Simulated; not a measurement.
Consider the following.

In$_{2}$O$_{3}$:
```yaml
crystal:
  lattice:
    - [2.75386, 1.58994, 4.85412]
    - [-2.75386, 1.58994, 4.85412]
    - [0.00000, -3.17989, 4.85412]
  atoms:
    - { symbol: In, position: [0.14295, 0.14295, 0.14295] }
    - { symbol: In, position: [0.85705, 0.85705, 0.85705] }
    - { symbol: In, position: [0.35705, 0.35705, 0.35705] }
    - { symbol: In, position: [0.64295, 0.64295, 0.64295] }
    - { symbol: O, position: [0.54660, 0.25000, 0.95340] }
    - { symbol: O, position: [0.45340, 0.75000, 0.04660] }
    - { symbol: O, position: [0.95340, 0.54660, 0.25000] }
    - { symbol: O, position: [0.04660, 0.45340, 0.75000] }
    - { symbol: O, position: [0.25000, 0.95340, 0.54660] }
    - { symbol: O, position: [0.75000, 0.04660, 0.45340] }
```

This is the r²SCAN-relaxed structure.

Q: All from plane-wave PAW r²SCAN, unless another level is named. Give the Bader charges.

A: In +1.95, O -1.30 e.

Space group R-3c (corundum). The workflow started from a Materials Project entry (that database holds measured and hypothetical structures alike); the Crystallography Open Database files this formula in space group No. 167, but the cells were not matched. It is not the phase usual at ambient conditions (space group No. 206). The r²SCAN relaxation kept the symmetry of its start; its stability against distortions is not shown here.

Potentials: the later of the program's two PAW sets.
